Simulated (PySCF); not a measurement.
# CuF (SMILES [F][Cu]): values from several kinds of calculation

**Molecular properties.** Dipole moment: 5.16 D (B3LYP/def2-TZVPD, PySCF) [1]. Dipole moment: 5.39 D (CAM-B3LYP/def2-TZVPD, PySCF) [1]. Dipole moment: 4.64 D (PBE/def2-TZVPD, PySCF) [1]. Highest occupied level: -7.38 eV (B3LYP/def2-TZVPD, PySCF) [1]. Highest occupied level: -9.16 eV (CAM-B3LYP/def2-TZVPD, PySCF) [1]. Highest occupied level: -6.05 eV (PBE/def2-TZVPD, PySCF) [1]. Mean static polarisability: 22.4 bohr³ (B3LYP/def2-TZVPD, PySCF) [1]. Mean static polarisability: 20.9 bohr³ (CAM-B3LYP/def2-TZVPD, PySCF) [1]. Mean static polarisability: 26.2 bohr³ (PBE/def2-TZVPD, PySCF) [1]. Orbital gap: 3.86 eV (B3LYP/def2-TZVPD, PySCF) [1]. Orbital gap: 6.89 eV (CAM-B3LYP/def2-TZVPD, PySCF) [1]. Orbital gap: 1.91 eV (PBE/def2-TZVPD, PySCF) [1].

[1] gas phase, geometry PBE0-D3(BJ)/def2-TZVPD.

Levels differ between rows, so values are not all on one footing.
